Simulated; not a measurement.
RbBr:
```cif
data_Br4Rb4
_chemical_formula_sum 'Rb4 Br4'
_space_group_name_H-M_alt 'Fm-3m'
_space_group_IT_number 225
_space_group_name_Hall '-F 4 2 3'
_cell_length_a 7.01786
_cell_length_b 7.01786
_cell_length_c 7.01786
_cell_angle_alpha 90.000
_cell_angle_beta 90.000
_cell_angle_gamma 90.000
loop_
_atom_site_label
_atom_site_type_symbol
_atom_site_symmetry_multiplicity
_atom_site_Wyckoff_symbol
_atom_site_fract_x
_atom_site_fract_y
_atom_site_fract_z
_atom_site_occupancy
Rb1 Rb 4 a 0.00000 0.00000 0.00000 1
Br1 Br 4 b 0.50000 0.50000 0.50000 1
```
(The calculation used a cell of 2 atoms; values per cell refer to that cell.)

Relaxed with PBE.

**Question.** Decompose the optical modes at the zone centre into irreducible representations, and say which are infrared and Raman allowed.

**Answer.** Point group m-3m: Γ_opt = T1u. Infrared: T1u. Raman: none.

**Question.** Assign frequencies (DFPT, PBE in a plane-wave PAW code; without the LO–TO term).

**Answer.** T1u 76 cm⁻¹.

Symmetry was held in the PBE relaxation; phonons on a q-mesh show no instability.

Potentials: the later of the program's two PAW sets.
